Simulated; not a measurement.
**A decomposition energy, worked out: Na2HgH4**

Method: DFT PBE, scalar-relativistic, plane waves, PAW. All cells share a 420 eV cutoff and Γ-centred k meshes spaced at most about 0.3 Å⁻¹ (about 0.25 or finer for metals, 2π included). No spin polarisation.

The zero of energy is the elements' standard structures at the same level (H₂ as a molecule); no fitted shifts are applied. The references include crystalline Hg.

All energies are static (0 K, no zero-point motion). Spin–orbit coupling, which can matter for Hg, is left out. With hydrogen, zero-point motion can shift formation energies by some tens of meV/atom.

A trial structure of Na2HgH4 (reached from: perovskite family, T-prime layers; relaxed: space group I4/mmm (No. 139), a = 4.002 Å, c = 12.189 Å) has a formation energy of 0.173 eV/atom. At its composition the lowest mixture among the elements and 7 reference phases computed alike (others may be missing) consists of these:

| phase | source | ΔE_f (eV/atom) |
| --- | --- | --- |
| H2 (gas) | element | 0.000 |
| NaH (Fm-3m) | COD | -0.196 |
| NaHg2 (P6/mmm) | COD | -0.253 |

Q: Write the balanced decomposition and find its energy per atom, per formula unit and per mole of formula units.

A: Balancing Na, Hg and H gives 4 Na2HgH4 → 5 H2 + 6 NaH + 2 NaHg2. The left side holds 28 atoms, and the products take 10/28 (H2), 12/28 (NaH) and 6/28 (NaHg2) of them. The mixture therefore lies at 10/28 × (0.000) + 12/28 × (-0.196) + 6/28 × (-0.253) = -0.138 eV/atom. The reaction energy is -0.138 − (0.173) = -0.311 eV/atom. Times 7 atoms that is -2.177 eV per Na2HgH4, and times 96.485 it is -210 kJ per mole of Na2HgH4. Decomposition is downhill, so the trial structure is unstable against this mixture. Entropy of the gas would favour the products further at finite temperature.
